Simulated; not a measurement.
With plane-wave PAW r²SCAN, TaCu₃Te₄ in the cubic phase (P-43m; Ta on 1a, Cu on 3d, Te on 4e) relaxes to a = 5.961 Å. Ta has 4 nearest neighbours from 2.65 Å (tetrahedral); Cu has 4 nearest neighbours from 2.60 Å (tetrahedral). Against the elements it lies at -0.33 eV/atom, with no fitted shifts.

It is gapped at this level: 1.32 eV (indirect). The valence maximum lies at R and the conduction minimum at X (3 equivalent valleys).

The workflow started from a Materials Project entry (that database holds measured and hypothetical structures alike); the Crystallography Open Database copy checked does not list it. Its standing as an ambient phase is unchecked. The r²SCAN relaxation kept the symmetry of its start; its stability against distortions is not shown here. The run is not spin-polarised. The references are the lowest solids computed at this level, not always the standard phases. Scalar-relativistic: spin–orbit coupling is off unless named, which matters more the heavier the elements.

Potentials: the later of the program's two PAW sets.
